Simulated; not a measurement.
Given:

Li2O2:
```cif
data_Li4O4
_chemical_formula_sum 'Li4 O4'
_space_group_name_H-M_alt 'P63/mmc'
_space_group_IT_number 194
_space_group_name_Hall '-P 6c 2c'
_cell_length_a 3.11735
_cell_length_b 3.11735
_cell_length_c 7.61043
_cell_angle_alpha 90.000
_cell_angle_beta 90.000
_cell_angle_gamma 120.000
loop_
_atom_site_label
_atom_site_type_symbol
_atom_site_symmetry_multiplicity
_atom_site_Wyckoff_symbol
_atom_site_fract_x
_atom_site_fract_y
_atom_site_fract_z
_atom_site_occupancy
Li1 Li 2 a 0.00000 0.00000 0.00000 1
Li2 Li 2 c 0.33333 0.66667 0.25000 1
O1 O 4 f 0.66667 0.33333 0.15170 1
```

This is the HSE06-relaxed structure.

**Question.** All from HSE06 (plane waves, PAW), unless another level is named. Estimate the band gap.

**Answer.** 4.68 eV (smallest direct gap 4.69 eV).

**Question.** And the conduction-band minimum?

**Answer.** at Γ.

**Question.** What about the valence-band maximum?

**Answer.** on the Γ–M line, 18 % of the way from Γ.

Space group P6_3/mmc. The first step of the workflow began from a Materials Project structure, measured or hypothetical; the Crystallography Open Database files this formula in space group No. 194, but the cells were not matched. Its standing as an ambient phase is unchecked. The HSE06 relaxation kept the symmetry of its start; whether a distortion lowers the energy is not shown. The hybrid was solved on a coarse mesh, the path and, where they were found, the r²SCAN edge points; its band edges are the extreme levels among these.

Potentials: the later of the program's two PAW sets.
